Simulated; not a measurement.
Relaxed-ion elastic tensor of GaNi₃C (anti-perovskite, Pm-3m) in GPa (Voigt order), PBEsol (plane waves, PAW); density 8.23 g/cm³, 10.41 Å³ per atom.

```
 398   134   134   0.0   0.0   0.0
 134   398   134   0.0   0.0   0.0
 134   134   398   0.0   0.0   0.0
 0.0   0.0   0.0  46.2   0.0   0.0
 0.0   0.0   0.0   0.0  46.2   0.0
 0.0   0.0   0.0   0.0   0.0  46.2
```

Is the crystal mechanically stable?

Yes: the smallest eigenvalue of C is 46.2 GPa.

Work out the Voigt, Reuss and Hill averages.

K_V = 222, K_R = 222, K_H = 222; G_V = 80.5, G_R = 62.4, G_H = 71.4 GPa.

Give Young's modulus, Poisson's ratio, Pugh's ratio and the universal anisotropy index.

E = 9KG/(3K + G) = 194 GPa; ν = 0.35; K/G = 3.10 (ductile by the Pugh limit of 1.75); A_U = 5G_V/G_R + K_V/K_R − 6 = 1.45.

Estimate the sound speeds and the Debye temperature.

v_l = √((K + 4G/3)/ρ) = 6210 m/s, v_t = √(G/ρ) = 2950 m/s, mean 3320 m/s; Θ = (h/k)(3n/4πV)^(1/3) v_m = 452 K.

Give the Zener ratio and Young's modulus along [100], [110] and [111].

A = 2C44/(C11 − C12) = 0.35; 1/E = S11 − 2(S11 − S12 − S44/2)Γ with Γ = 0, 1/4, 1/3 gives 330, 153, 130 GPa.

Solve the Christoffel equation for the three sound speeds along [100], [110], [111].

Eigenvalues of C_ijkl n_j n_l equal ρv². In km/s, slowest first: [100] 2.37, 2.37, 6.95; [110] 2.37, 4.00, 6.16; [111] 3.54, 3.54, 5.87.

A made-up cell: these elements were put on the sites of a structure type; the Crystallography Open Database copy checked does not list it. Its standing as an ambient phase is unchecked. The PBEsol relaxation kept the symmetry of its start; its stability against distortions is not shown here. The workflow began spin-polarised and lost its moments. As this level gives no gap, shear constants depend on the k-mesh and smearing (Fermi–Dirac, 0.1 eV here).

Potentials: the earlier of the program's two PAW sets. The files were generated under PBE; for other functionals the program regenerates the frozen cores, and for LDA and PBEsol the local potential too.
